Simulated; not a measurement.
Mo$_{2}$CH$_{2}$O$_{2}$:
```yaml
crystal:
  lattice:
    - [2.92854, 0.00000, 0.00000]
    - [-1.46427, 2.53619, 0.00000]
    - [0.00000, 0.00000, 41.00000]
  atoms:
    - { symbol: H, position: [0.33333, 0.66667, 0.40967] }
    - { symbol: O, position: [0.33333, 0.66667, 0.43331] }
    - { symbol: Mo, position: [0.66667, 0.33333, 0.46850] }
    - { symbol: C, position: [0.00000, 0.00000, 0.50000] }
    - { symbol: Mo, position: [0.33333, 0.66667, 0.53150] }
    - { symbol: O, position: [0.66667, 0.33333, 0.56669] }
    - { symbol: H, position: [0.66667, 0.33333, 0.59033] }
```
Free-standing layer in the xy plane with vacuum along z and no interaction between images.

Relaxed with r²SCAN+D4.

Question: All from r²SCAN+D4 (plane waves, PAW), unless another level is named. Give the electronic character.

Answer: metallic.

Question: Predict the work function.

Answer: 1.98 eV.

Question: And the gap with spin–orbit coupling?

Answer: none.

Space group P-3m1 (M2XT2 MXene (fcc sites)-type). The layer was typed in or built on a layer type; whether it exists free-standing was not checked. The r²SCAN+D4 relaxation kept the symmetry of its start; its stability against distortions is not shown here. The run is not spin-polarised. No Hubbard U is applied. Scalar-relativistic: spin–orbit coupling is off unless named, which matters more the heavier the elements.

Potentials: the later of the program's two PAW sets.
